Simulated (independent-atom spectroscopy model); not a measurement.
X-ray reflectivity of Sn / Nb₂O₅ / TiO₂ / SiC

Model calculation of the specular X-ray reflectivity by Parratt recursion with Névot-Croce roughness and Henke factors; no beam divergence or background; θ is the grazing angle of incidence, not 2θ. Photon energy 17479.3 eV; layers from the top.

```
layer  density (g/cm³)  thickness (nm)  roughness of its top (nm)
   Sn              6.7            19.7                       0.82
Nb₂O₅             4.25            14.1                       0.94
 TiO₂             3.77            2.62                       0.81
  SiC             3.21       substrate                        0.1
```

(θ (°), log₁₀ R): (0.060, -0.01), (0.070, -0.01), (0.080, -0.02), (0.090, -0.02), (0.100, -0.02), (0.110, -0.03), (0.120, -0.03), (0.130, -0.04), (0.140, -0.06), (0.150, -0.12), (0.160, -0.24), (0.170, -0.48), (0.180, -1.07), (0.190, -1.61), (0.200, -1.31), (0.210, -1.26), (0.220, -1.38), (0.230, -1.55), (0.240, -1.75), (0.250, -2.05), (0.260, -2.41), (0.270, -2.42), (0.280, -2.19), (0.290, -2.09), (0.300, -2.14), (0.310, -2.29), (0.320, -2.50), (0.330, -2.71), (0.340, -2.89), (0.350, -3.06), (0.360, -3.11), (0.370, -2.98), (0.380, -2.85), (0.390, -2.82), (0.400, -2.92), (0.410, -3.12), (0.420, -3.37), (0.430, -3.55), (0.440, -3.61), (0.450, -3.67)

The reflectivity stays below one half from 0.17° on. Away from its ends the grid shows 3 minima deeper than 0.02 in log₁₀ R, and log₁₀ R is -3.7 at 0.45°.
